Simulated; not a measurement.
A plane-wave DFT run (scalar-relativistic PAW potentials unless the input names others): input and command.

```yaml
crystal:
  lattice:
    - [3.28951083, 0.0, 0.0]
    - [0.0, 3.28951083, 0.0]
    - [0.0, 0.0, 3.28951083]
  atoms:
    - { symbol: Zr, position: [0.0, 0.0, 0.0] }
    - { symbol: Os, position: [0.5, 0.5, 0.0] }
    - { symbol: Os, position: [0.5, 0.0, 0.5] }
    - { symbol: Os, position: [0.0, 0.5, 0.5] }
basis:
  ecutwfc: 420
kpoints:
  mp_grid: { grid: [10, 10, 10] }
hamiltonian:
  xc: pbesol
scf:
  occupations: { method: gaussian, width: 0.1 }
  max_iter: 100
output:
  forces: true
  eigenvalues: true
  stress: true
```

```bash
dft run input.yaml --threads 1 --pin off --max-ram 1331MiB --backend cpu --events-out ev --progress --plain --runs-dir out
```

Abridged log:
```
Basis set: ecut = 420 eV, 739 PW (Γ), exchange–correlation on 48×48×48 points (8 copies of the dense FFT grid, shifted against one another)
Bands: 36, of which v1, the nominal top of the filled ones, is band 30 counted from 1 (29 counted from 0)
Symmetry: 48 space group operations
k-points: 56 of 1000
SCF iter   1: F=—  HF=-37855.652612 eV  |F-HF|=—  |Δ(HF+E_count)|=         —  Δρ=4.13e-2  dr2=3.64e-1  ethr=1.77e-3  ⟨swp⟩=6.0  Hψ=8468  notcnv=0
SCF iter   2: F=—  HF=-37855.568521 eV  |F-HF|=—  |Δ(HF+E_count)|=   8.41e-2  Δρ=2.40e-2  dr2=1.24e-1  ethr=6.07e-4  ⟨swp⟩=2.0  Hψ=2672  notcnv=0  defer=53
SCF iter   3: F=—  HF=-37855.518820 eV  |F-HF|=—  |Δ(HF+E_count)|=   4.97e-2  Δρ=2.53e-3  dr2=1.53e-3  ethr=2.07e-4  ⟨swp⟩=2.0  Hψ=3030  notcnv=0  defer=53
SCF iter   4: F=—  HF=-37855.518416 eV  |F-HF|=—  |Δ(HF+E_count)|=   4.05e-4  Δρ=4.57e-4  dr2=3.06e-5  ethr=2.54e-6  ⟨swp⟩=2.1  Hψ=2948  notcnv=0  defer=53
SCF iter   5: F=—  HF=-37855.518374 eV  |F-HF|=—  |Δ(HF+E_count)|=   4.17e-5  Δρ=6.35e-5  dr2=1.54e-6  ethr=5.10e-8  ⟨swp⟩=2.0  Hψ=3433  notcnv=0  defer=54
SCF iter   6: F=-37855.518374 eV  HF=-37855.518374 eV  |F-HF|=8.04e-9  |Δ(HF+E_count)|=   2.21e-7  Δρ=1.11e-5  dr2=2.10e-8  ethr=1.67e-10  ⟨swp⟩=8.9  Hψ=9417  notcnv=0
SCF 1 converged in 6 iterations: F = -37855.518374 eV  dr2 = 2.10e-8
SCF converged after 6 iterations
Free energy (F): -37855.518374 eV
Harris-Foulkes:  -37855.518374 eV  (|F-HF|=8.04e-9)
Internal energy: -37855.509076 eV  (E = F + TS)
E sigma→0 (E₀):  -37855.513725 eV
Entropy (-TS):   -0.009298 eV (-2.324 meV/atom)
Fermi energy:    41.308811 eV
--- Forces (eV/Å), atoms counted from 1 ---
  atom   1  Zr     0.00000000     0.00000000     0.00000000
  atom   2  Os     0.00000000     0.00000000     0.00000000
  atom   3  Os     0.00000000     0.00000000     0.00000000
  atom   4  Os     0.00000000     0.00000000     0.00000000
--- Stress (GPa, compression-positive) ---
      527.023759       0.000000       0.000000
        0.000000     527.023759       0.000000
        0.000000       0.000000     527.023759
  P = ⅓ Tr σ = 527.0238 GPa (5270.238 kbar)
```

Task: The run was meant for a cell not far from equilibrium. What should be changed?

Result: The fault is a lattice far too small (lattice vectors times 0.800). Setting it back cures it. The run converged all the same, with an energy at zero smearing 6.4 eV/atom above the reference's, pressure 527.02 GPa, largest force 0.000 eV/Å, no gap on the mesh, so convergence alone doesn't show that an input is right. A reference run of the cell with lattice vectors 4.1119 0.0000 0.0000; 0.0000 4.1119 0.0000; 0.0000 0.0000 4.1119 Å and the atoms in their places converged with pressure -28.28 GPa, largest force 0.000 eV/Å, no gap on the mesh.

Run times: of two timed runs behind this (inputs of 4 atoms), the shorter took 7.9 s of wall time and the longer 16 s, on one thread (processor not recorded). For example: PBEsol single point, 16 s. The program was a development build.
